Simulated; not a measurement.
SnO$_{2}$ (rutile, P4_2/mnm) at seven volumes, DFT-PBE with PAW potentials, shape and atoms relaxed at each. One row is withheld.

| V (Å³/atom) | P (GPa) |
|---|---|
| 11.445 | ? |
| 11.823 | 12.26 |
| 12.200 | 5.56 |
| 12.577 | 0.00 |
| 12.955 | -4.54 |
| 13.332 | -8.18 |
| 13.709 | -11.01 |

Fit the shown pressures and predict the withheld one.

P = (3/2)B₀(x^(7/2) − x^(5/2))[1 + (3/4)(B′ − 4)(x − 1)] with x = (V₀/V)^(2/3). Least squares on the six rows gives V₀ = 12.576 Å³/atom, B₀ = 166 GPa, B′ = 5.95. At V = 11.445, x = 1.0648 and P = 20.68 GPa. The run itself gave 20.32 GPa.

The rutile symmetry was held at every volume. Phonons on a q-mesh show no instability at the zero-pressure volume; they were not computed at the others, and under compression rutile SnO$_{2}$ is known to distort to the CaCl$_{2}$ type. Scalar-relativistic: spin–orbit coupling is off unless named, which matters more the heavier the elements.

Potentials: the later of the program's two PAW sets.
